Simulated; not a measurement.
Consider the following.

FeBiO$_{3}$:
```
FeBiO3
1.0
    5.20163     0.00000     0.00000
    0.00000     5.20163     0.00000
    0.00000     0.00000     4.76896
Fe Bi O
2 2 6
Direct
  0.00000   0.00000   0.47489
  0.50000   0.50000   0.47489
  0.00000   0.50000   0.04086
  0.50000   0.00000   0.04086
  0.50000   0.50000   0.85952
  0.00000   0.00000   0.85952
  0.25000   0.75000   0.33336
  0.25000   0.25000   0.33336
  0.75000   0.25000   0.33336
  0.75000   0.75000   0.33336
```
The run is spin-polarised.

This is the PBEsol-relaxed structure.

All from DFT-PBEsol with PAW potentials, unless another level is named. Estimate the magnetic order.

antiferromagnetic.

Predict the electronic dielectric constant ε∞ (DFPT).

10.6 (xx = yy), 8.46 (zz).

Space group P4mm. The workflow started from a Materials Project entry (that database holds measured and hypothetical structures alike); the Crystallography Open Database copy checked does not list it. It is not the phase usual at ambient conditions (space group No. 161). Symmetry was held in the PBEsol relaxation, as lowered by the spin order. At this level the phase is dynamically unstable (imaginary phonons). Magnetic state: antiferromagnetic, chosen from 5 collinear starts compared on coarse meshes (ties went to the first, and starts can fall back to one state), not a proven ground state. No Hubbard U is applied. A crystal of weakly bound layers computed without a dispersion correction: the cell and the soft elastic constants depend strongly on that. Scalar-relativistic: spin–orbit coupling is off unless named, which matters more the heavier the elements.

Potentials: the earlier of the program's two PAW sets. The files were generated under PBE; for other functionals the program regenerates the frozen cores, and for LDA and PBEsol the local potential too.
